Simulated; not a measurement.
The relaxation started from an entry of Materials Project.

One stationary structure of ZrRh. These are PBEsol (plane waves to 420 eV, PAW, scalar-relativistic) values and carry that method's errors.

```cif
data_Rh4Zr4
_chemical_formula_sum 'Zr4 Rh4'
_space_group_name_H-M_alt 'P 1'
_space_group_IT_number 1
_cell_length_a 9.87813
_cell_length_b 9.87813
_cell_length_c 4.30566
_cell_angle_alpha 90.000
_cell_angle_beta 90.000
_cell_angle_gamma 160.361
loop_
_space_group_symop_operation_xyz
  'x, y, z'
loop_
_atom_site_label
_atom_site_type_symbol
_atom_site_fract_x
_atom_site_fract_y
_atom_site_fract_z
_atom_site_occupancy
Zr1 Zr 0.56157 0.43843 0.25000 1
Zr2 Zr 0.43843 0.56157 0.75000 1
Zr3 Zr 0.69493 0.30507 0.75000 1
Zr4 Zr 0.30507 0.69493 0.25000 1
Rh1 Rh 0.94306 0.05694 0.25000 1
Rh2 Rh 0.05694 0.94306 0.75000 1
Rh3 Rh 0.83171 0.16829 0.75000 1
Rh4 Rh 0.16829 0.83171 0.25000 1
```

Question: Find the space group and the Wyckoff positions (tolerance 0.01 Å).

Answer: Space group Cmcm (No. 63); a = 3.3693 Å, b = 19.4668 Å, c = 4.3057 Å, α = β = γ = 90.00°

| atom | site | symmetry | x | y | z |
|---|---|---|---|---|---|
| Zr | 4c | m2m | 0.0000 | 0.4384 | 0.2500 |
| Zr | 4c | m2m | 0.0000 | 0.6949 | 0.2500 |
| Rh | 4c | m2m | 0.0000 | 0.0569 | 0.2500 |
| Rh | 4c | m2m | 0.0000 | 0.1683 | 0.7500 |

Question: Give the shortest distances between elements (the closest pairs, up to four, under 3.6 Å).

Answer: Rh–Zr 2.66 Å; Rh–Rh 3.06 Å; Zr–Zr 3.22 Å.

```yaml
volume_per_atom: 17.65 Å³
band_gap: no gap (metallic)
Density of states at the Fermi level: about 0.46 states/eV/atom (0.05 eV Fermi–Dirac broadening, 14×14×11 k-mesh)
```

No spin polarisation in the result.

The run could not lose the symmetry of its start; a randomly shaken copy of 8 atoms returns to this structure.
